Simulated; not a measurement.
## HgTe and a variant

Base: a structure deposited in the COD, whose atoms a relaxation with PBE at fixed cell left in place.

```yaml
crystal:
  lattice:
    - [0.00000, 3.22350, 3.22350]
    - [3.22350, 0.00000, 3.22350]
    - [3.22350, 3.22350, 0.00000]
  atoms:
    - { symbol: Hg, position: [0.00000, 0.00000, 0.00000] }
    - { symbol: Te, position: [0.25000, 0.25000, 0.25000] }
```

Atom numbers follow the list; atoms alike are taken as one site, whose name carries the number of the first.

Computed with an electronic-structure code: DFT, PBE, plane waves and PAW, scalar-relativistic, 420 eV cutoff, Γ-centred 13×13×13 k-points, Fermi–Dirac smearing 0.05 eV.

Q: Variant: z stretched by 1 %, ions relaxed. What happens to the gradients (10²¹ V/m²)?

A: 

```json
{"site": "Hg", "atoms": "1", "V_zz base": "0.00", "η base": "–", "V_zz variant": "-0.56", "η variant": "0.00"}
{"site": "Te", "atoms": "2", "V_zz base": "0.00", "η base": "–", "V_zz variant": "0.56", "η variant": "0.00"}
```

The largest change of V_zz is on Te, from 0.00 to 0.56.

For the variant: The run finds no gap above 0.1 eV (a metal, or nearly one), so the gradients can move by 10 % or more with the k-mesh. Spin–orbit coupling is left out, which by the program's warning shifts gradients at and beside heavy atoms such as Hg by some per cent, and by up to a factor of two. Semilocal functionals make gaps too small and can close them, so the real compound need not be a metal.

Of two timed runs behind this (inputs of 2 atoms), the shorter took 8.3 s of wall time and the longer 20 s, on one thread of AMD EPYC 9R14 (Zen 4). Launch command: `dft run input.yaml --threads 1 --pin off --max-ram 3072MiB --backend cpu --events-out ev --progress --plain --runs-dir out`. The hosts were shared with other jobs. The program was a development build.
